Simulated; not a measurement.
NbC2 (MoSi2 or CaC2 type, I4/mmm) under volume change, the unnamed program at the PBEsol level (PAW), shape and atoms relaxed at each volume.

```tsv
V (Å³/atom)	E − E(relaxed) (meV/atom)	P (GPa)
8.860	…	…
9.152	30.7	17.87
9.444	7.2	8.15
9.736	0.0	0.00
10.029	6.4	-6.82
10.321	…	…
10.613	51.2	-17.17
```

### Question
What belongs in the gaps?

### Answer

- 8.860, E − E(relaxed) (meV/atom): 73.4
- 8.860, P (GPa): 29.32
- 10.321, E − E(relaxed) (meV/atom): 24.1
- 10.321, P (GPa): -12.46

### Question
What does a third-order Birch–Murnaghan fit give for V₀, B₀ and B′?

### Answer
V₀ = 9.74 Å³/atom, B₀ = 247 GPa, B′ = 4.9.

The start of the workflow was typed in or built on a structure type; neither database checked (COD, Materials Project) lists it. Whether it is the stable phase at ambient conditions was not checked. The cell was relaxed with PBEsol under the symmetry of its start; of distortions, only those at the zone centre were tested. No spin polarisation was allowed. The volume moved by -30 % from the start of the relaxation. Its formation energy is positive at this level, so the cell may be metastable or incomplete. Scalar-relativistic: spin–orbit coupling is off unless named, which matters more the heavier the elements.

Potentials: the earlier of the program's two PAW sets. The files were generated under PBE; for other functionals the program regenerates the frozen cores, and for LDA and PBEsol the local potential too.
